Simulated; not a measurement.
## How far is this Mo₃W from the hull?

Level of theory: DFT PBE, scalar-relativistic, plane waves, PAW. All cells share a 420 eV cutoff and Γ-centred k meshes spaced about 0.3 Å⁻¹ or finer (0.25 for metals, 2π included). No spin polarisation.

Formation energies are uncorrected and refer to the elements' standard structures at the same level.

All energies are static (0 K, no zero-point motion). The k mesh leaves some 4 meV/atom of noise in the energy of each metallic cell. These runs have no spin–orbit coupling, which can matter for W.

The competitors are the elements and 1 reference phase of this chemical system (from databases or known types: MoW), relaxed at the same level; other known phases may be missing.

The candidate was reached from: Mo and W ordered on fcc sites.

```cif
data_structure
_symmetry_space_group_name_H-M 'P4/mmm'
_symmetry_Int_Tables_number 123
_cell_length_a 3.1657
_cell_length_b 3.1657
_cell_length_c 6.3323
_cell_angle_alpha 90.000
_cell_angle_beta 90.000
_cell_angle_gamma 90.000
_cell_volume 63.46
loop_
_atom_site_label
_atom_site_type_symbol
_atom_site_symmetry_multiplicity
_atom_site_Wyckoff_symbol
_atom_site_fract_x
_atom_site_fract_y
_atom_site_fract_z
_atom_site_occupancy
Mo1 Mo 2 h 0.50000 0.50000 0.74938 1
Mo2 Mo 1 b 0.00000 0.00000 0.50000 1
W1 W 1 a 0.00000 0.00000 0.00000 1
```

The lowest competing mixture at this composition:

```csv
phase,space group,source,share of atoms,ΔE_f (eV/atom)
Mo,-,element,0.5000,0.000
MoW,Cmmm (No. 65),Materials Project,0.5000,-0.002
```

Question: What are the hull's energy here, the candidate's formation energy and its margin?

Answer: The hull lies at -0.001 eV/atom, the weighted sum of the last column. The candidate has -0.004 eV/atom, which is level with it within the noise. The candidate matches no cell in the subsets of the Crystallography Open Database and the Materials Project at hand. Checks: no imaginary mode on a 2×2×1 q mesh.
